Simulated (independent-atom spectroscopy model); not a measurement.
**Tb₃B₇W: X-ray fluorescence**

Material: Tb₃B₇W, density 9.157 g/cm³ (from a DFT-relaxed cell). Calculated with the Sherman equation for a thick sample under monochromatic light: primary fluorescence only, ideal detector. Only a fixed set of main lines is modelled (Kα, Kβ; from Sc Lℓ, Lη, Lα, Lβ1-4,6,15, Lγ1-3; from Gd Mα and Mβ, which are rough), and Siegbahn partners within 80 eV are merged at their weighted mean. Lines under 1 keV or 0.3 % are left out.

Conditions: 20.216 keV photons, incidence 30°, take-off 60° from the surface.

```csv
energy (keV),assignment,relative intensity,depth (μm)
1.239,"Tb Mα1,2",0.96,0.53
1.773,"W Mα1,2",1.4,0.29
1.834,W Mβ,0.48,0.30
5.546,Tb Lℓ,3.3,2.5
6.269,"Tb Lα1,2",100.0,3.2
6.284,Tb Lη,1.7,3.2
6.940,Tb Lβ4,18.0,3.8
6.977,Tb Lβ1,76.1,3.9
7.097,Tb Lβ3,26.3,4.0
7.116,Tb Lβ6,1.2,4.0
7.367,"Tb Lβ2,15",22.4,4.2
7.387,W Lℓ,5.5,4.3
8.105,Tb Lγ1,10.3,3.0
8.391,"W Lα1,2",73.0,2.6
8.413,"Tb Lγ2,3",7.3,2.6
8.724,W Lη,1.3,2.6
9.525,W Lβ4,8.0,3.0
9.612,W Lβ6,0.96,3.1
9.672,W Lβ1,59.0,3.1
9.819,W Lβ3,10.6,3.2
9.960,"W Lβ2,15",16.2,3.3
11.285,W Lγ1,13.0,3.7
11.646,"W Lγ2,3",5.5,3.7
```

The depth is the 1/e sampling depth of each line in this geometry.

No peak is listed for B: its lines are not excited, lie outside the range or fall under the cut.
